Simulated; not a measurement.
LaAlO3 (cubic perovskite, space group No. 221) at seven volumes, plane-wave PAW HSE06, scaled uniformly. One row is withheld.

```json
[
 {"V (Å³/atom)": "9.798", "P (GPa)": "?", "gap on the k-mesh (eV)": "?"},
 {"V (Å³/atom)": "10.121", "P (GPa)": "15.02", "gap on the k-mesh (eV)": "5.02"},
 {"V (Å³/atom)": "10.444", "P (GPa)": "6.93", "gap on the k-mesh (eV)": "4.95"},
 {"V (Å³/atom)": "10.767", "P (GPa)": "0.02", "gap on the k-mesh (eV)": "4.88"},
 {"V (Å³/atom)": "11.090", "P (GPa)": "-5.90", "gap on the k-mesh (eV)": "4.82"},
 {"V (Å³/atom)": "11.413", "P (GPa)": "-10.97", "gap on the k-mesh (eV)": "4.75"},
 {"V (Å³/atom)": "11.736", "P (GPa)": "-15.30", "gap on the k-mesh (eV)": "4.69"}
]
```

Task: Fit the shown pressures and predict the withheld one.

Result: P = (3/2)B₀(x^(7/2) − x^(5/2))[1 + (3/4)(B′ − 4)(x − 1)] with x = (V₀/V)^(2/3). Least squares on the six rows gives V₀ = 10.768 Å³/atom, B₀ = 213 GPa, B′ = 4.20. At V = 9.798, x = 1.0650 and P = 24.53 GPa. The run itself gave 24.49 GPa.

Task: Do the same for the gap.

Result: A parabola in y = ln(V/V₀) gives E_g = 4.88 + (-2.2)y + (0)y² eV; at y = -0.0944 that is 5.09 eV. The run gave 5.09 eV.

Space group Pm-3m (cubic perovskite). This is a known high-temperature phase of the composition, computed here as a static lattice, without temperature, at each volume. The HSE06 relaxation kept the symmetry of its start; whether a distortion lowers the energy is not shown. Spin–orbit coupling is left out wherever it is not named.

Potentials: the earlier of the program's two PAW sets. The files were generated under PBE; for other functionals the program regenerates the frozen cores, and for LDA and PBEsol the local potential too.
